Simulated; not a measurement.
hypothetical MoTe2 (fluorite type, space group Fm-3m)

```
CELL_PARAMETERS angstrom
      0.00000     3.31969     3.31969
      3.31969     0.00000     3.31969
      3.31969     3.31969     0.00000
ATOMIC_POSITIONS crystal
  Mo 0.00000 0.00000 0.00000
  Te 0.25000 0.25000 0.25000
  Te 0.75000 0.75000 0.75000
```

The slice is a {100} plane (indices of the conventional cell) through the point (0.750, 0.750, 0.750) (fractional), spanned by u = [100] and v = [0 1 -1] in vectors of this cell: u (4.69 Å) and v (4.69 Å, at 90° to u). It covers one period; positions are fractions (u, v).

All values below come from r2SCAN (plane waves to 500 eV, PAW, scalar-relativistic). k mesh 12×12×12. Near the nuclei the fields are pseudised (PAW); where an atom keeps semicore shells as valence, they peak there. MoTe2 is run without spin polarisation. MoTe2 was placed on the fluorite prototype; in this space group it isn't among the measured cells at hand, so it is a hypothetical phase, unless it forms under other conditions. MoTe2 was relaxed with its symmetry unable to fall. Spin-orbit coupling is left out, though Te is heavy.

Q: Predict the map of the electron localisation function (ELF) on the slice.

A: 
```
|xx +%@%=.....=%@%+ x|
|x -*%@*:..:..:*@%*- |
|=+*#%*-::===::-*%#*+|
|%%%%*-:-*%@%*-:-*%%%|
|@@@*-:-*@@@@@*-:-*@@|
|@%*-:-*%%%%%%%*-:-*%|
|==::-*%#*+=+*#%*-::=|
|:..:*@%*- x -*%@*:..|
|...=%@%+ xxx +%@%=..|
|..:=@@%=xxxxx=%@@=:.|
|...=%@%+ xxx +%@%=..|
|:..:*@%*- x -*%@*:..|
|==::-*%#*+=+*#%*-::=|
|@%*-:-*%%%%%%%*-:-*%|
|@@@*-:-*@@@@@*-:-*@@|
|%%%%*-:-*%@%*-:-*%%%|
|=+*#%*-::===::-*%#*+|
|x -*%@*:..:..:*@%*- |
|xx +%@%=.....=%@%+ x|
|xxx=%@@=:...:=@@%=xx|
```
Scale: ten equal steps from 0.13 (start of ' ') to 0.59 (end of '@'), in the order ' .:-=+*#%@'. Values: electron localisation function (ELF). The map has 20 points along u (one character each, u = 0 at the left) and 20 along v (v = 0 in the bottom row). Points within 0.5 Å of a nucleus are blanked (x), as the pseudised field means little there.
